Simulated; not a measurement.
Input file for the program:

Input:
```yaml
crystal:
  lattice:
    - [3.190346131, 0.0, 0.0]
    - [-1.5951730655, 2.7629207963, 0.0]
    - [0.0, 0.0, 5.1146144815]
  atoms:
    - { symbol: Mg, position: [0.3333333333, 0.6666666667, 0.25] }
    - { symbol: Mg, position: [0.6666666667, 0.3333333333, 0.75] }
kpoints:
  mp_grid: { grid: [15, 15, 8] }
hamiltonian:
  xc: r2scan
  pseudopotentials: { kind: paw }
scf:
  occupations: { method: gaussian, width: 0.1 }
relax:
  f_tol: 0.01
  max_steps: 60
  cell: { stress_tol: 0.008 }
output: { eigenvalues: true }
```

Output (shortened):

```
Pseudopotential: Mg, paw, valence charge 10
Functional definition: r2SCAN
Crystal: 2 atoms, lattice volume = 45.084 Å³
Basis set: ecut = 500 eV, 1117 PW (Γ), exchange–correlation on 96×96×160 points (64 copies of the dense FFT grid, shifted against one another)
Bands: 14, of which v1, the nominal top of the filled ones, is band 10 counted from 1 (9 counted from 0)
Symmetry: 24 space group operations
Space group: P63/mmc (ITA 194), of the structure as read, at distance tolerance 3.6e-5 Å
k-points: 135 of 1800
SCF iter   1: F=—  HF=-3852.807383 eV  |F-HF|=—  |Δ(HF+E_count)|=         —  Δρ=7.49e-3  dr2=8.22e-3  dr2_τ=6.59e-4  ethr=1.77e-3  ⟨swp⟩=5.0  Hψ=10219  notcnv=0
preconditioner: auto → none
SCF iter   2: F=—  HF=-3852.815515 eV  |F-HF|=—  |Δ(HF+E_count)|=   8.13e-3  Δρ=3.15e-3  dr2=2.05e-3  dr2_τ=5.76e-5  ethr=4.11e-5  ⟨swp⟩=2.0  Hψ=4856  notcnv=0  defer=4
SCF iter   3: F=—  HF=-3852.816143 eV  |F-HF|=—  |Δ(HF+E_count)|=   6.28e-4  Δρ=6.65e-4  dr2=1.32e-4  dr2_τ=4.25e-6  ethr=1.03e-5  ⟨swp⟩=2.6  Hψ=3147  notcnv=0  defer=4
SCF iter   4: F=—  HF=-3852.816219 eV  |F-HF|=—  |Δ(HF+E_count)|=   7.61e-5  Δρ=4.61e-5  dr2=8.04e-7  dr2_τ=2.58e-8  ethr=6.58e-7  ⟨swp⟩=1.6  Hψ=2005  notcnv=0  defer=4
SCF iter   5: F=—  HF=-3852.816219 eV  |F-HF|=—  |Δ(HF+E_count)|=   1.85e-7  Δρ=5.86e-6  dr2=1.17e-8  dr2_τ=6.31e-10  ethr=4.02e-9  ⟨swp⟩=3.0  Hψ=3181  notcnv=0  defer=4
SCF iter   6: F=-3852.816219 eV  HF=-3852.816219 eV  |F-HF|=1.64e-11  |Δ(HF+E_count)|=   1.25e-8  Δρ=4.10e-7  dr2=1.00e-10  dr2_τ=3.80e-12  ethr=5.83e-11  ⟨swp⟩=2.1  Hψ=6801  notcnv=0
SCF 1 converged in 6 iterations: F = -3852.816219 eV  dr2 = 1.00e-10
relax step   1: F+E_penalty+E_count = -3852.81621890 eV  Δ(F+E_penalty+E_count) = +0.000e0 eV  max|allowed force component| = 4.626e-17 eV/Å  Δτ_max = 0.0000 Å  P = +0.018 GPa  Ω = 45.084 Å³  (6 SCF iters, dr2 threshold 1.00e-7 eV, accepted)
Crystal: 2 atoms, lattice volume = 45.102 Å³
iter 1 solved again at ethr=2.98e-9 eV; its pass at ethr=3.10e-3 eV (dr2=5.95e-7 eV) is discarded
SCF iter   1: F=—  HF=-3852.816248 eV  |F-HF|=—  |Δ(HF+E_count)|=         —  Δρ=3.38e-5  dr2=6.95e-7  dr2_τ=3.14e-6  ethr=2.98e-9  ⟨swp⟩=3.0  Hψ=13228  notcnv=0
preconditioner: auto → none
SCF iter   2: F=—  HF=-3852.816258 eV  |F-HF|=—  |Δ(HF+E_count)|=   1.04e-5  Δρ=7.15e-6  dr2=2.91e-8  dr2_τ=5.68e-10  ethr=2.98e-9  ⟨swp⟩=2.0  Hψ=3261  notcnv=0
SCF iter   3: F=-3852.816258 eV  HF=-3852.816258 eV  |F-HF|=2.57e-9  |Δ(HF+E_count)|=   1.75e-8  Δρ=2.25e-6  dr2=2.39e-9  dr2_τ=3.48e-11  ethr=1.18e-10  ⟨swp⟩=5.0  Hψ=8069  notcnv=0
SCF 2 converged in 3 iterations: F = -3852.816258 eV  dr2 = 2.39e-9
relax step   2: F+E_penalty+E_count = -3852.81625801 eV  Δ(F+E_penalty+E_count) = -3.911e-5 eV  max|allowed force component| = 1.087e-16 eV/Å  Δτ_max = 0.0000 Å  P = +0.001 GPa  Ω = 45.102 Å³  energy of the carried Pulay correction = -3.113e-6 eV  (3 SCF …
Crystal: 2 atoms, lattice volume = 45.100 Å³
iter 1 solved again at ethr=1.15e-9 eV; its pass at ethr=3.10e-3 eV (dr2=2.30e-7 eV) is discarded
SCF iter   1: F=—  HF=-3852.816261 eV  |F-HF|=—  |Δ(HF+E_count)|=         —  Δρ=2.11e-5  dr2=2.68e-7  dr2_τ=1.03e-6  ethr=1.15e-9  ⟨swp⟩=2.9  Hψ=13056  notcnv=0
preconditioner: auto → none
SCF iter   2: F=—  HF=-3852.816265 eV  |F-HF|=—  |Δ(HF+E_count)|=   3.40e-6  Δρ=5.11e-6  dr2=1.40e-8  dr2_τ=1.96e-10  ethr=1.15e-9  ⟨swp⟩=2.0  Hψ=3261  notcnv=0
SCF iter   3: F=-3852.816265 eV  HF=-3852.816265 eV  |F-HF|=1.34e-9  |Δ(HF+E_count)|=   9.79e-9  Δρ=1.54e-6  dr2=1.05e-9  dr2_τ=1.50e-11  ethr=2.10e-11  ⟨swp⟩=4.4  Hψ=6182  notcnv=0
SCF 3 converged in 3 iterations: F = -3852.816265 eV  dr2 = 1.05e-9
relax step   3: F+E_penalty+E_count = -3852.81626483 eV  Δ(F+E_penalty+E_count) = -6.821e-6 eV  max|allowed force component| = 3.238e-17 eV/Å  Δτ_max = 0.0000 Å  P = +0.004 GPa  Ω = 45.100 Å³  energy of the carried Pulay correction = -2.477e-6 eV  (3 SCF …
Crystal: 2 atoms, lattice volume = 45.100 Å³
iter 1 solved again at ethr=1.69e-8 eV; its pass at ethr=3.10e-3 eV (dr2=3.38e-6 eV) is discarded
SCF iter   1: F=—  HF=-3852.816268 eV  |F-HF|=—  |Δ(HF+E_count)|=         —  Δρ=2.83e-6  dr2=1.28e-9  dr2_τ=1.04e-9  ethr=1.69e-8  ⟨swp⟩=3.1  Hψ=15189  notcnv=0
preconditioner: auto → none
SCF iter   2: F=—  HF=-3852.816267 eV  |F-HF|=—  |Δ(HF+E_count)|=   7.93e-7  Δρ=1.37e-6  dr2=2.25e-10  dr2_τ=4.15e-11  ethr=6.42e-12  ⟨swp⟩=2.1  Hψ=3229  notcnv=0
SCF iter   3: F=—  HF=-3852.816267 eV  |F-HF|=—  |Δ(HF+E_count)|=  7.94e-10  Δρ=2.07e-7  dr2=5.30e-12  dr2_τ=9.33e-13  ethr=1.12e-12  ⟨swp⟩=2.9  Hψ=3193  notcnv=0
SCF iter   4: F=-3852.816267 eV  HF=-3852.816267 eV  |F-HF|=0.00e0  |Δ(HF+E_count)|=  1.59e-11  Δρ=4.14e-8  dr2=2.22e-13  dr2_τ=3.36e-14  ethr=1.00e-12  ⟨swp⟩=5.4  Hψ=7471  notcnv=0
SCF 4 converged in 4 iterations: F = -3852.816267 eV  dr2 = 2.22e-13
relax step   4: F+E_penalty+E_count = -3852.81626734 eV  Δ(F+E_penalty+E_count) = -2.503e-6 eV  max|allowed force component| = 3.701e-17 eV/Å  Δτ_max = 0.0000 Å  P = +0.004 GPa  Ω = 45.100 Å³  stress off target by 6.50e-3 GPa  SCF on the basis re-selected at …
basis re-selected at this cell: Δ(F+E_penalty+E_count) = -2.503e-6 eV, ΔP =  0.000 GPa vs the last step
the relaxation is at rest under the 24 symmetry operations that the run kept from its start: a minimum is not shown …
SCF converged after 4 iterations
Stability not checked: this state was not tested for a lower state beside it, because too few of the mixer's solves of this state at the end of the SCF gave a …
Free energy (F): -3852.816267 eV
Harris-Foulkes:  -3852.816267 eV  (|F-HF|=0.00e0)
Internal energy: -3852.812490 eV  (E = F + TS)
E sigma→0 (E₀):  -3852.814378 eV
Entropy (-TS):   -0.003778 eV (-1.889 meV/atom)
Fermi energy:    5.816258 eV
--- Per-component energies (eV) ---
  E_band       = -740.262077
  E_kinetic    = 148.791695
  E_local      = -3229.512255  (includes V_loc(G=0)·N_el)
  E_nonlocal   = 191.720605
  E_hartree    = 1153.536030
  E_xc         = -52.867287
  E_vxc        = -76.739282  (∫ρ·V_xc dr)
  E_paw        = -592.473747  (= ΣΔE_a)
  E_vpaw       = -86.592495  (= ΣTr[D̂ρ^β])
  E_aug_tail   = -0.000003  (compensation charges beyond the density's cutoff)
  E_vtau       = 4.997609  (kinetic-family band-sum trace: ∫τ·v_τ [+ j·A + Jᵃ·Aᵃ] dr)
  E_ewald      = -1471.955111
  E_core_change = -0.052416  (= ΣΔE_core)
  E_smearing   = -0.003778  (= −TS)
  E_closure    = 0.000000  (closes the sum)
  Σ components = -3852.816267   (vs F -3852.816267, Δ=0.00e0)
  [band-id]    e_kinetic+e_local+e_nonlocal+2·e_hartree+e_vxc+e_vpaw+e_augmentation_tail+e_vtau = -740.262066   (vs E_band -740.262077, Δ=1.17e-5)
--- Forces (eV/Å), atoms counted from 1 ---
  atom   1  Mg     0.00000000     0.00000000     0.00000000
  atom   2  Mg     0.00000000     0.00000000     0.00000000
  max |Σ_I F_I| component: 9.25e-18 eV/Å
--- Stress (GPa, compression-positive) ---
        0.002743       0.000000       0.000000
        0.000000       0.002743       0.000000
        0.000000       0.000000       0.006500
  P = ⅓ Tr σ = 0.0040 GPa (0.040 kbar)
--- Band table (eV; the first three rows and the last of 135) ---
  k-point 0: bands = ["-73.1590", "-73.1554", "-38.2760", "-38.2439", "-38.2439", "-38.2379", "-38.2379", "-38.2372", "-1.6550", "3.9744", "4.7761", "17.4186", "17.4186", "17.5997"]
  k-point 1: bands = ["-73.1589", "-73.1555", "-38.2745", "-38.2437", "-38.2437", "-38.2387", "-38.2382", "-38.2382", "-1.5583", "2.9401", "5.9760", "17.4916", "17.4916", "17.6595"]
  k-point 2: bands = ["-73.1585", "-73.1559", "-38.2704", "-38.2431", "-38.2431", "-38.2429", "-38.2388", "-38.2388", "-1.2688", "1.7560", "7.6566", "15.8343", "17.7003", "17.7003"]
  k-point 134: bands = ["-73.1550", "-73.1550", "-38.2676", "-38.2676", "-38.2589", "-38.2589", "-38.2443", "-38.2443", "5.9377", "5.9377", "6.3917", "6.3917", "7.6777", "7.6777"]
--- Relaxed structure (3 steps of the walk, 3 accepted, 1 SCFs on fresh bases) ---
  F+E_penalty+E_count = -3852.81626734 eV   max|allowed force component| = 3.701e-17 eV/Å   (the final SCF, on the basis selected at the relaxed cell)
  cell:  # Å, volume = 45.0998 Å³
    - [3.19387678433184, 0.0, 0.0]
    - [-1.59693839216592, 2.7659784317887266, 0.0]
    - [0.0, 0.0, 5.105140074378314]
  atoms:
    - { symbol: Mg, position: [0.3333333333333333, 0.6666666666666666, 0.24999999999999997] }
    - { symbol: Mg, position: [0.6666666666666666, 0.3333333333333333, 0.7499999999999998] }
```

Cost: roughly 26 core-seconds on shared cores.

Space group P6_3/mmc (hcp (Mg type)). The cell was relaxed with r²SCAN under the symmetry of its start.

Potentials: the later of the program's two PAW sets.

The program is a plane-wave DFT code.
